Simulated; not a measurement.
## Is this SnBiO2 stable against decomposition?

The calculation used DFT PBE, scalar-relativistic, plane waves, PAW. All cells share a 420 eV cutoff and Γ-centred k meshes spaced at most about 0.3 Å⁻¹ (about 0.25 or finer for metals, 2π included). No spin polarisation.

Formation energies are uncorrected and refer to the elements' standard structures at the same level (O₂ as a molecule). The references include grey tin.

These are static total energies at zero pressure. Weakly bound directions are ill-defined at this level, which has no dispersion term (SnBiO2 Pmm2). Spin–orbit coupling, which can matter for Bi, is left out. In SnBiO2 Pmm2 an odd number of electrons in the primitive cell allows no gap without spin; a larger cell or a magnetic state could open one.

The competitors are the elements and 15 reference phases of this chemical system (from databases or known types, among them Bi13O20, Bi2O3, Bi2O5, Bi3O2, Bi4O7, BiO2, Sn2O, Sn3Bi), relaxed at the same level; other known phases may be missing.

The candidate was reached from: a relaxed cell, shaken at random and relaxed again.

```
Sn Bi O
1.0
     3.28093    0.00000    0.00000
     0.00000    5.88753    0.00000
     0.00000    0.00000    4.07306
Sn Bi O
1 1 2
Direct
  0.50000 0.50000 0.60550
  0.00000 0.00000 0.04852
  0.00000 0.73247 0.42301
  0.00000 0.26753 0.42301
```

The lowest competing mixture at this composition:

```json
{"phase": "Bi", "space group": "-", "source": "element", "share of atoms": "0.2500", "ΔE_f (eV/atom)": "0.000"}
{"phase": "SnO2", "space group": "P4_2/mnm (No. 136)", "source": "Materials Project", "share of atoms": "0.7500", "ΔE_f (eV/atom)": "-1.612"}
```

Problem. What are the hull's energy here, the candidate's formation energy and its margin?

Solution. The hull lies at -1.209 eV/atom, the weighted sum of the last column. The candidate has -0.944 eV/atom, which is 0.27 eV/atom above it (0.26 eV/atom from unrounded values). The candidate matches no cell in the subsets of the Crystallography Open Database and the Materials Project at hand. The margin is far too high for a likely synthesis.
